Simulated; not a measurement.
A starting guess for Ti:

```xyz
2
Lattice="2.9500 0.0000 0.0000 -1.4750 2.5548 0.0000 0.0000 0.0000 4.6846" Properties=species:S:1:pos:R:3 pbc="T T T"
Ti     0.0000     1.7032     3.5134
Ti     1.4750     0.8516     1.1711
```

Task: What pressure does DFT-PBE with PAW potentials find here?

Result: -1.6 GPa.

Task: Cell and atoms are relaxed under the start's symmetry. What changes?

Result: The volume shrinks by 1.5 % and the energy changes by -1 meV/atom; space group P6_3/mmc. Structure at the end of this first relaxation, on a 13×13×7 k-mesh:
```xyz
2
Lattice="2.9380 0.0000 0.0000 -1.4690 2.5444 0.0000 0.0000 0.0000 4.6537" Properties=species:S:1:pos:R:3 pbc="T T T"
Ti     0.0000     1.6962     3.4902
Ti     1.4690     0.8481     1.1634
```

Symmetry was held in the PBE relaxation. No spin polarisation was allowed.

Potentials: the later of the program's two PAW sets.
